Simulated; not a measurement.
NbAs (I4_1md), relaxed and computed with several functionals (plane waves, PAW).

```
functional  a (Å)   c (Å)  V (Å³/atom)
----------  -----  ------  -----------
PBE         3.473  11.750        17.72
r²SCAN      3.457  11.764        17.58
LDA         3.417  11.531        16.83
PBEsol          ?       ?            ?
```

Complete the blanks.


- PBEsol, a (Å): 3.439
- PBEsol, c (Å): 11.595
- PBEsol, V (Å³/atom): 17.14

All cells were relaxed under the symmetry of their starts (and spin orders); stability against distortions was not tested throughout. Rows with no word on spin ran without spin polarisation. Scalar-relativistic: spin–orbit coupling is off unless named, which matters more the heavier the elements.

Potentials: the earlier of the program's two PAW sets. The files were generated under PBE; for other functionals the program regenerates the frozen cores, and for LDA and PBEsol the local potential too.

The program is a plane-wave DFT code.
